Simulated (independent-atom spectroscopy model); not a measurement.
# X-ray fluorescence of Al₅CuW₂

Material: Al₅CuW₂, density 7.961 g/cm³ (from a DFT-relaxed cell). Calculated with the Sherman equation for a thick sample under monochromatic light: primary fluorescence only, ideal detector. Only a fixed set of main lines is modelled (Kα, Kβ; from Sc Lℓ, Lη, Lα, Lβ1-4,6,15, Lγ1-3; from Gd Mα and Mβ, which are rough), and Siegbahn partners within 80 eV are merged at their weighted mean. Lines under 1 keV or 0.3 % are left out.

Conditions: 40 keV photons, incidence 90°, take-off 30° from the surface.

| energy (keV) | assignment | relative intensity | depth (μm) |
| --- | --- | --- | --- |
| 1.773 | W Mα1,2 | 1.2 | 0.35 |
| 1.834 | W Mβ | 0.35 | 0.30 |
| 7.387 | W Lℓ | 3.4 | 3.9 |
| 8.041 | Cu Kα1,2 | 31.1 | 4.8 |
| 8.391 | W Lα1,2 | 100.0 | 5.3 |
| 8.724 | W Lη | 2.1 | 5.9 |
| 8.905 | Cu Kβ1,3 | 5.4 | 6.2 |
| 9.525 | W Lβ4 | 16.9 | 5.7 |
| 9.612 | W Lβ6 | 1.2 | 5.9 |
| 9.672 | W Lβ1 | 78.2 | 6.0 |
| 9.819 | W Lβ3 | 22.8 | 6.2 |
| 9.960 | W Lβ2,15 | 21.2 | 6.4 |
| 11.285 | W Lγ1 | 10.8 | 4.4 |
| 11.646 | W Lγ2,3 | 6.2 | 3.7 |

The depth is the 1/e sampling depth of each line in this geometry.

No peak is listed for Al: its lines are not excited, lie outside the range or fall under the cut.
